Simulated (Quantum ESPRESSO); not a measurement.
## Band energies of InAlSb₂

```
InAlSb2
1.0
    4.48110     0.00000     0.00000
    0.00000     4.48110     0.00000
    0.00000     0.00000     6.31509
Al In Sb
1 1 2
Direct
  0.00000   0.00000   0.00000
  0.50000   0.50000   0.50000
  0.00000   0.50000   0.23337
  0.50000   0.00000   0.76663
```

PBE (stringent potentials; Quantum ESPRESSO, PseudoDojo norm-conserving, 100 Ry, scalar-relativistic); path ΓXMΓZRAZ,XR,MA; energies in eV from the valence-band maximum.

```
k (1/Å)  point  band 31  band 32  band 33  band 34  band 35  band 36  band 37  band 38
-------  -----  -------  -------  -------  -------  -------  -------  -------  -------
0.00         Γ    -2.29    -2.29    -0.16     0.00     0.00     0.56     1.33     1.39
0.23              -2.91    -2.14    -1.68    -0.61    -0.10     1.40     1.71     2.54
0.47              -3.53    -3.18    -1.73    -1.72    -0.43     1.71     2.31     3.69
0.70         X    -4.60    -2.88    -2.64    -1.33    -0.81     1.95     2.56     4.38
0.82              -4.64    -2.84    -2.62    -1.54    -1.04     2.32     2.80     3.64
1.05              -4.99    -2.58    -2.42    -2.24    -1.86     2.03     2.16     2.53
1.40         M    -5.63    -2.34    -2.21    -2.21    -2.08     0.91     1.29     1.29
1.62              -5.10    -2.53    -2.50    -2.05    -1.98     1.17     1.59     2.00
1.95              -3.20    -2.79    -2.76    -1.24    -1.18     1.77     2.76     3.41
2.17              -2.62    -2.52    -1.43    -0.51    -0.43     1.88     1.91     2.05
2.39         Γ    -2.29    -2.29    -0.16     0.00     0.00     0.56     1.33     1.39
2.52              -2.24    -2.24    -0.79    -0.16    -0.16     1.01     1.32     1.69
2.77              -2.54    -1.87    -1.87    -0.94    -0.94     1.29     1.79     2.55
2.89         Z    -3.15    -1.71    -1.71    -1.17    -1.17     1.42     1.67     2.72
3.09              -3.61    -1.71    -1.64    -1.39    -1.10     1.78     2.22     2.93
3.29              -4.55    -1.47    -1.47    -1.32    -0.91     1.59     1.80     3.38
3.59         R    -5.36    -1.29    -1.00    -0.91    -0.71     0.72     1.01     3.47
3.79              -5.32    -2.08    -1.74    -1.19    -1.13     1.64     1.90     3.43
4.09              -5.38    -3.07    -3.06    -2.18    -2.12     3.03     3.32     3.68
4.29         A    -5.51    -3.04    -2.86    -2.72    -2.72     3.80     4.01     4.01
4.56              -5.21    -3.15    -3.11    -1.91    -1.72     2.59     2.81     4.32
4.74              -4.73    -2.88    -2.88    -1.26    -0.98     2.09     2.43     4.53
5.01              -3.79    -2.14    -2.08    -1.12    -0.94     2.38     2.60     2.77
5.19              -3.25    -1.74    -1.71    -1.21    -1.17     1.56     1.81     2.80
5.28         Z    -3.15    -1.71    -1.71    -1.17    -1.17     1.42     1.67     2.72
5.28         X    -4.60    -2.88    -2.64    -1.33    -0.81     1.95     2.56     4.38
5.38              -4.71    -2.70    -2.49    -1.32    -0.80     1.92     2.45     4.17
5.58              -5.15    -1.71    -1.63    -1.30    -0.75     1.51     1.55     3.52
5.78         R    -5.36    -1.29    -1.00    -0.91    -0.71     0.72     1.01     3.47
5.78         M    -5.63    -2.34    -2.21    -2.21    -2.08     0.91     1.29     1.29
5.98              -5.59    -2.53    -2.47    -2.41    -2.41     1.65     1.88     1.88
6.28         A    -5.51    -3.04    -2.86    -2.72    -2.72     3.80     4.01     4.01
```

The PBE gap is direct, 0.56 eV at Γ.

Without spin-orbit coupling, band edges of such heavy elements can be off by tenths of an eV.

Geometry relaxed with PBEsol.

The structure is a Materials Project entry; no match was found in the copy of COD used, and its stability was not checked.
